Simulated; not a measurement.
FeO (rock salt), relaxed with PBEsol (plane waves, PAW): a = b = c = 4.245 Å, α = β = γ = 90.00°.

ΔH_f (eV/atom): -0.82
B₀ by P(V) fit (GPa): 200
spin order and moments (μB): ferromagnetic; net 2.00 per atom; largest site about 3.6

Task: The same phase is relaxed and computed with PBE in the same code. What are the cell and these values now?

Result: a = 4.309 Å, b = 4.309 Å, c = 4.309 Å, α = 90.00°, β = 90.00°, γ = 90.00°.

ΔH_f (eV/atom): -0.82
B₀ by P(V) fit (GPa): 185
spin order and moments (μB): ferromagnetic; net 2.00 per atom; largest site about 3.6

Spin orders computed, not proven ground states: FeO, rock salt with PBEsol ferromagnetic; FeO, rock salt with PBE ferromagnetic. All cells were relaxed under the symmetry of their starts (and spin orders); stability against distortions was not tested throughout. No Hubbard U is applied.

Potentials: the later of the program's two PAW sets.

The program is a plane-wave DFT code.

Formation energies count from the lowest solids of the elements computed at the same level, not from gases.
